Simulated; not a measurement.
C$_{8}$H$_{4}$MnN$_{6}$Pt in space group Pmmm (No. 47; Pearson symbol oP20), PBE+D3(BJ) in a plane-wave PAW code, all energies at zero smearing, with the estimated change up to a 700 eV cutoff added, with one set of potentials and settings (totals compare only within such a set). Cell of 20 atoms (1 Mn, 1 Pt, 6 N, 8 C, 4 H): -20796.612 eV.

| element | reference phase | E (eV/atom) |
|---|---|---|
| Mn | I-43m, 29 atoms in the cell, spin-polarised | -3899.2359 |
| Pt | Fm-3m, 1 atoms in the cell | -12523.7759 |
| N | P4_2/mnm, 4 atoms in the cell | -384.0790 |
| C | P6_3/mmc, 4 atoms in the cell | -251.0887 |
| H | Cmce, 4 atoms in the cell | -15.9001 |

Formation energy per atom, worked out: (-20796.612 − 1×(-3899.2359) − 1×(-12523.7759) − 6×(-384.0790) − 8×(-251.0887) − 4×(-15.9001))/20 = 0.159 eV/atom (15 kJ per mol of atoms), at 0 K, without zero-point energy or fitted corrections.

The cell is a constructed one: a structure type filled with these elements; neither database checked (COD, Materials Project) lists it. Whether it is the stable phase at ambient conditions was not checked. The PBE+D3(BJ) relaxation kept the symmetry of its start; whether a distortion lowers the energy is not shown. Magnetic state: ferromagnetic, the only order run, not a proven ground state. No Hubbard U is applied. The references are the lowest solids computed at this level, not always the standard phases (solids in place of the gases). Scalar-relativistic: spin–orbit coupling is off unless named, which matters more the heavier the elements.

Potentials: the later of the program's two PAW sets.
